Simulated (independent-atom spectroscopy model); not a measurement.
## X-ray reflectivity of Au / Al₂O₃

Model calculation of the specular X-ray reflectivity by Parratt recursion with Névot-Croce roughness and Henke factors; no beam divergence or background; θ is the grazing angle of incidence, not 2θ. Photon energy 10000 eV; layers from the top.

```tsv
layer	density (g/cm³)	thickness (nm)	roughness of its top (nm)
Au	16.68	1.9	0.12
Al₂O₃	3.95	substrate	0.63
```

(θ (°), log₁₀ R): (0.100, -0.02), (0.150, -0.03), (0.200, -0.05), (0.250, -0.39), (0.300, -0.67), (0.350, -0.86), (0.400, -1.02), (0.450, -1.16), (0.500, -1.28), (0.550, -1.40), (0.600, -1.52), (0.650, -1.63), (0.700, -1.74), (0.750, -1.85), (0.800, -1.96), (0.850, -2.06), (0.900, -2.17), (0.950, -2.28), (1.000, -2.39), (1.050, -2.50), (1.100, -2.61), (1.150, -2.72), (1.200, -2.83), (1.250, -2.94), (1.300, -3.05), (1.350, -3.16), (1.400, -3.26), (1.450, -3.36), (1.500, -3.46), (1.550, -3.55), (1.600, -3.63), (1.650, -3.71), (1.700, -3.77), (1.750, -3.84), (1.800, -3.89), (1.850, -3.94), (1.900, -3.98), (1.950, -4.02), (2.000, -4.06), (2.050, -4.10)

The reflectivity stays below one half from 0.25° on. Away from its ends the grid shows no minima deeper than 0.02 in log₁₀ R, and log₁₀ R is -4.1 at 2.05°.
